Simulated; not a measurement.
InP:
```
InP
1.0
    4.12145     0.00000     0.00000
   -2.06073     3.56928     0.00000
    0.00000     0.00000     9.24918
In P
3 3
Cartesian
 -1.02999   1.78400   6.16612
  1.03073   1.78528   0.00000
  2.05999   0.00000   3.08306
 -1.03015   1.78427   1.54153
  1.03058   1.78501   4.62459
  2.06030   0.00000   7.70765
```

Relaxed with PBEsol.

Problem. Which orbitals make up the states near the Fermi level at the PBEsol level (PAW)?

Solution. Within 0.5 eV of the Fermi level: P 3p 77 %, In 5p 17 %. Projections are on Löwdin-orthogonalised atomic valence shells; empty p or d shells of many metals are not among them.

Problem. Tabulate the density of states.

Solution. States/eV per cell of 6 atoms, in 0.25 eV bins, energy from the Fermi level.

| E (eV) | total | P 3p | In 5p | In 5s |
|---|---|---|---|---|
| -7.85 | 0.00 | 0.00 | 0.00 | 0.00 |
| -7.60 | 0.00 | 0.00 | 0.00 | 0.00 |
| -7.35 | 0.00 | 0.00 | 0.00 | 0.00 |
| -7.10 | 0.00 | 0.00 | 0.00 | 0.00 |
| -6.85 | 0.00 | 0.00 | 0.00 | 0.00 |
| -6.60 | 1.33 | 0.61 | 0.10 | 0.58 |
| -6.35 | 2.82 | 1.29 | 0.20 | 1.22 |
| -6.10 | 2.58 | 1.17 | 0.21 | 1.01 |
| -5.85 | 3.18 | 1.44 | 0.25 | 1.23 |
| -5.60 | 1.71 | 0.77 | 0.19 | 0.55 |
| -5.35 | 0.88 | 0.41 | 0.10 | 0.26 |
| -5.10 | 1.24 | 0.58 | 0.19 | 0.34 |
| -4.85 | 3.37 | 1.54 | 0.48 | 1.01 |
| -4.60 | 3.61 | 1.70 | 0.64 | 0.90 |
| -4.35 | 1.40 | 0.69 | 0.26 | 0.30 |
| -4.10 | 1.34 | 0.68 | 0.28 | 0.25 |
| -3.85 | 1.82 | 0.95 | 0.42 | 0.30 |
| -3.60 | 2.07 | 1.15 | 0.57 | 0.20 |
| -3.35 | 2.35 | 1.36 | 0.68 | 0.15 |
| -3.10 | 2.90 | 1.75 | 0.82 | 0.15 |
| -2.85 | 3.79 | 2.34 | 1.02 | 0.22 |
| -2.60 | 3.44 | 2.15 | 0.87 | 0.24 |
| -2.35 | 3.25 | 2.09 | 0.79 | 0.21 |
| -2.10 | 4.43 | 3.03 | 1.02 | 0.20 |
| -1.85 | 4.37 | 3.10 | 0.96 | 0.15 |
| -1.60 | 4.33 | 3.16 | 0.89 | 0.12 |
| -1.35 | 4.94 | 3.74 | 0.91 | 0.13 |
| -1.10 | 5.60 | 4.22 | 1.07 | 0.14 |
| -0.85 | 3.11 | 2.43 | 0.52 | 0.05 |
| -0.60 | 1.53 | 1.21 | 0.26 | 0.01 |
| -0.35 | 0.52 | 0.40 | 0.09 | 0.01 |
| -0.10 | 0.09 | 0.07 | 0.01 | 0.00 |
| 0.15 | 0.00 | 0.00 | 0.00 | 0.00 |
| 0.40 | 0.01 | 0.00 | 0.00 | 0.00 |
| 0.65 | 0.11 | 0.02 | 0.01 | 0.04 |
| 0.90 | 0.75 | 0.18 | 0.15 | 0.24 |
| 1.15 | 2.24 | 0.54 | 0.51 | 0.67 |
| 1.40 | 3.06 | 0.76 | 0.70 | 0.95 |
| 1.65 | 2.52 | 0.70 | 0.60 | 0.71 |
| 1.90 | 2.57 | 0.71 | 0.81 | 0.56 |
| 2.15 | 4.68 | 1.40 | 1.45 | 0.99 |
| 2.40 | 4.83 | 1.63 | 1.40 | 0.98 |
| 2.65 | 3.90 | 1.26 | 1.28 | 0.74 |
| 2.90 | 3.70 | 1.23 | 1.29 | 0.64 |
| 3.15 | 3.49 | 0.98 | 1.46 | 0.48 |
| 3.40 | 4.10 | 1.11 | 1.80 | 0.51 |
| 3.65 | 3.04 | 0.76 | 1.43 | 0.30 |
| 3.90 | 1.81 | 0.36 | 0.91 | 0.13 |
| 4.15 | 3.63 | 0.64 | 1.91 | 0.19 |
| 4.40 | 4.76 | 0.90 | 2.54 | 0.20 |
| 4.65 | 2.84 | 0.60 | 1.42 | 0.13 |

Space group P6_422. The start of the workflow was typed in or built on a structure type; neither database checked (COD, Materials Project) lists it. It is not the phase usual at ambient conditions (space group No. 216). The PBEsol relaxation kept the symmetry of its start; of distortions, only those at the zone centre were tested. Spin–orbit coupling is left out wherever it is not named.

Potentials: the earlier of the program's two PAW sets. The files were generated under PBE; for other functionals the program regenerates the frozen cores, and for LDA and PBEsol the local potential too.
